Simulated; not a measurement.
## CmSb (rocksalt structure)

Computed with an electronic-structure code (plane waves, PAW, 420 eV cutoff): PBEsol, scalar-relativistic, collinear spin, 8×8×8 k-mesh, Gaussian smearing of 0.05 eV. The datasets are the program's generated set soft_2.

```yaml
crystal:
  lattice:
    - [0.00000, 3.09968, 3.09968]
    - [3.09968, 0.00000, 3.09968]
    - [3.09968, 3.09968, 0.00000]
  atoms:
    - { symbol: Cm, position: [0.50000, 0.50000, 0.50000] }
    - { symbol: Sb, position: [0.00000, 0.00000, 0.00000] }
```

The cell was built from a prototype; rock salt is the usual structure of such lanthanide and actinide compounds.

Magnetic state: ferromagnetic, site spin moments Cm 6.75; Sb -0.07 μB.

The run above is the reference. The same cell was run again with other input settings; several of them aren't fit for production, so the rows show the settings' effect and aren't properties of the material.

```tsv
keys changed	outcome	ΔE (meV/atom)	P (GPa)	gap on the mesh (eV)	cell moment (μB)	largest force component (eV/Å)	SCF iterations	rough core-seconds	new warnings
none (reference)	converged	0.0	0.0	metal	6.96	0.000	–	–	–
hamiltonian.hubbard: {"sites": [{"species": "Cm", "l": "f", "u_eff": 4.0}], "double_counting": "fll"}	converged	–	1.0	metal	6.98	0.000	9	12	filled band counts differ across k points
scf.convergence.dr2_threshold: 1e-08	converged	0.0	0.0	metal	6.96	0.000	12	11	stress scf threshold loose
```

ΔE is the energy with the smearing extrapolated to zero. It is left out where the change alters the Hamiltonian or the spin treatment. The varied runs start from atomic densities (corrected by the program's trained start where that serves), with the default search for lower states unless a row changes it, while the reference went on from a saved state, so a magnet may end in another state whatever the setting.

Problem. What happens with these changes: kpoints.mp_grid.shift: [0.5, 0.5, 0.5]; crystal.symmetry: {"detect": false}?

Solution. outcome converged, ΔE (meV/atom) -1.7, P (GPa) 0.0, gap on the mesh (eV) metal, cell moment (μB) 6.95, largest force component (eV/Å) 0.000, SCF iterations 11, rough core-seconds 120.

3 further runs (cut off, refused for memory, with changed atoms or starts, or in doubt) are left out.

Of the reference: Without a U the 5f levels of Cm lie too near the Fermi level, so their share of the states there, and what hangs on it, is overstated. No spin–orbit coupling, a notable omission for heavy elements. Site moments are of spin, integrated over atomic spheres. Only parallel moments were tried, so the real magnetic order may be another.
